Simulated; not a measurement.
ZrSe2:
Space group P-3m1 (No. 164); a = 3.810 Å, b = 3.810 Å, c = 6.414 Å, α = 90.00°, β = 90.00°, γ = 120.00°

```tsv
atom	site	symmetry	x	y	z
Zr	1a	-3m.	0.0000	0.0000	0.0000
Se	2d	3m.	0.3333	0.6667	0.2434
```

Relaxed with r²SCAN.

Problem. Which orbitals make up the states near the band edges in plane-wave PAW r²SCAN?

Solution. Top 1 eV of the valence band: Se 4p 89 %, Zr 4d 8 %. Bottom 1 eV of the conduction band: Zr 4d 80 %, Se 4p 16 %. Projections are on Löwdin-orthogonalised atomic valence shells; empty p or d shells of many metals are not among them.

Problem. Tabulate the density of states.

Solution. States/eV per cell of 3 atoms, in 0.25 eV bins, energy from the valence-band maximum.

| E (eV) | total | Se 4p | Zr 4d | Se 4s |
|---|---|---|---|---|
| -7.85 | 0.00 | 0.00 | 0.00 | 0.00 |
| -7.60 | 0.00 | 0.00 | 0.00 | 0.00 |
| -7.35 | 0.00 | 0.00 | 0.00 | 0.00 |
| -7.10 | 0.00 | 0.00 | 0.00 | 0.00 |
| -6.85 | 0.00 | 0.00 | 0.00 | 0.00 |
| -6.60 | 0.00 | 0.00 | 0.00 | 0.00 |
| -6.35 | 0.00 | 0.00 | 0.00 | 0.00 |
| -6.10 | 0.00 | 0.00 | 0.00 | 0.00 |
| -5.85 | 0.00 | 0.00 | 0.00 | 0.00 |
| -5.60 | 0.00 | 0.00 | 0.00 | 0.00 |
| -5.35 | 0.00 | 0.00 | 0.00 | 0.00 |
| -5.10 | 0.00 | 0.00 | 0.00 | 0.00 |
| -4.85 | 0.00 | 0.00 | 0.00 | 0.00 |
| -4.60 | 0.13 | 0.09 | 0.03 | 0.00 |
| -4.35 | 1.35 | 0.88 | 0.28 | 0.02 |
| -4.10 | 1.85 | 1.24 | 0.37 | 0.04 |
| -3.85 | 3.10 | 2.14 | 0.63 | 0.07 |
| -3.60 | 3.63 | 2.68 | 0.71 | 0.07 |
| -3.35 | 3.53 | 2.65 | 0.62 | 0.08 |
| -3.10 | 2.36 | 1.64 | 0.56 | 0.05 |
| -2.85 | 2.14 | 1.47 | 0.55 | 0.03 |
| -2.60 | 6.64 | 4.20 | 2.26 | 0.07 |
| -2.35 | 5.42 | 3.85 | 1.33 | 0.13 |
| -2.10 | 2.50 | 1.83 | 0.53 | 0.07 |
| -1.85 | 1.85 | 1.48 | 0.27 | 0.04 |
| -1.60 | 2.76 | 2.36 | 0.29 | 0.04 |
| -1.35 | 3.46 | 2.98 | 0.34 | 0.04 |
| -1.10 | 2.96 | 2.57 | 0.29 | 0.03 |
| -0.85 | 1.89 | 1.69 | 0.16 | 0.01 |
| -0.60 | 1.32 | 1.17 | 0.12 | 0.01 |
| -0.35 | 0.82 | 0.75 | 0.05 | 0.00 |
| -0.10 | 0.29 | 0.27 | 0.01 | 0.00 |
| 0.15 | 0.00 | 0.00 | 0.00 | 0.00 |
| 0.40 | 0.00 | 0.00 | 0.00 | 0.00 |
| 0.65 | 0.00 | 0.00 | 0.00 | 0.00 |
| 0.90 | 0.57 | 0.10 | 0.44 | 0.01 |
| 1.15 | 1.45 | 0.26 | 1.11 | 0.02 |
| 1.40 | 2.19 | 0.34 | 1.75 | 0.03 |
| 1.65 | 2.78 | 0.41 | 2.26 | 0.02 |
| 1.90 | 1.54 | 0.27 | 1.23 | 0.00 |
| 2.15 | 1.46 | 0.31 | 1.11 | 0.00 |
| 2.40 | 1.94 | 0.45 | 1.43 | 0.01 |
| 2.65 | 3.03 | 0.59 | 2.36 | 0.01 |
| 2.90 | 4.02 | 0.53 | 3.40 | 0.01 |
| 3.15 | 4.98 | 0.58 | 4.17 | 0.01 |
| 3.40 | 0.03 | 0.00 | 0.03 | 0.00 |
| 3.65 | 0.00 | 0.00 | 0.00 | 0.00 |
| 3.90 | 0.23 | 0.06 | 0.14 | 0.02 |
| 4.15 | 2.35 | 0.70 | 1.34 | 0.11 |
| 4.40 | 3.33 | 1.09 | 1.83 | 0.10 |
| 4.65 | 3.54 | 1.30 | 1.90 | 0.08 |
| 4.90 | 2.06 | 0.73 | 1.12 | 0.07 |
| 5.15 | 1.98 | 0.59 | 1.05 | 0.13 |
| 5.40 | 1.86 | 0.53 | 0.95 | 0.14 |
| 5.65 | 0.66 | 0.16 | 0.29 | 0.05 |

The r²SCAN relaxation kept the symmetry of its start. The run is not spin-polarised. A crystal of weakly bound layers computed without a dispersion correction: the cell and the soft elastic constants depend strongly on that. Spin–orbit coupling is left out wherever it is not named.

Potentials: the earlier of the program's two PAW sets.
